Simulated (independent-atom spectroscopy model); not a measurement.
# Ion backscattering of Rb₂CeAgBr₆

Material: Rb₂CeAgBr₆, density 3.906 g/cm³ (from a DFT-relaxed cell). Calculated for a thin film: kinematic factor at the mean atomic weight, Rutherford cross section in the laboratory frame with L'Ecuyer screening, area = atoms × cross section. Energy loss, isotope splitting and nuclear resonances are left out, resolution is ideal, and atoms about as light as the ion give no peak.

Conditions: 2 MeV ⁴He ions, scattering angle 160°.

```
energy (keV)  assignment  relative intensity  kinematic factor  cross section (b/sr)
        1646          Br               100.0            0.8232                  1.67
        1668          Rb                37.3            0.8338                  1.87
        1732          Ag                30.0            0.8659                  3.01
        1790          Ce                45.7            0.8951                  4.58
```

Q: How do the shares of the listed intensity compare with the atomic fractions?

A: Br: 47.0 % of the intensity, 60.0 % of the atoms; Ce: 21.4 % of the intensity, 10.0 % of the atoms; Rb: 17.5 % of the intensity, 20.0 % of the atoms; Ag: 14.1 % of the intensity, 10.0 % of the atoms. The Rutherford cross section grows roughly as Z².
